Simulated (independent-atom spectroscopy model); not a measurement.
# Angle-resolved photoemission from 0.41 nm InSb on GaN

Model calculation of the angle-resolved photoelectron peak ratio of a uniform film on a substrate, with effective attenuation lengths from TPP-2M inelastic mean free paths (nominal band gaps) corrected for elastic scattering by the single-scattering albedo, Dirac-Hartree-Slater cross sections, magic-angle geometry in the dipole approximation. Angles are from the surface normal. Film InSb (5.78 g/cm³) on GaN (6.15 g/cm³), photon energy 1486.7 eV, peaks Sb 3d5/2 (film) and Ga 2p3/2 (substrate).

Attenuation lengths: 1.91 nm for the film peak in the film, 0.928 nm for the substrate peak in the film and 0.707 nm in the substrate.

The ratio is R = R∞·[1 − exp(−d/(L_f cos θ))]/exp(−d/(L_s cos θ)), with L_f and L_s the first two lengths and R∞ = 0.6771 the ratio of the bulk signals, which holds the third.

| emission angle (°) | film/substrate ratio |
| --- | --- |
| 0 | 0.204 |
| 10 | 0.208 |
| 20 | 0.222 |
| 30 | 0.248 |
| 40 | 0.295 |
| 45 | 0.332 |
| 50 | 0.383 |
| 55 | 0.457 |
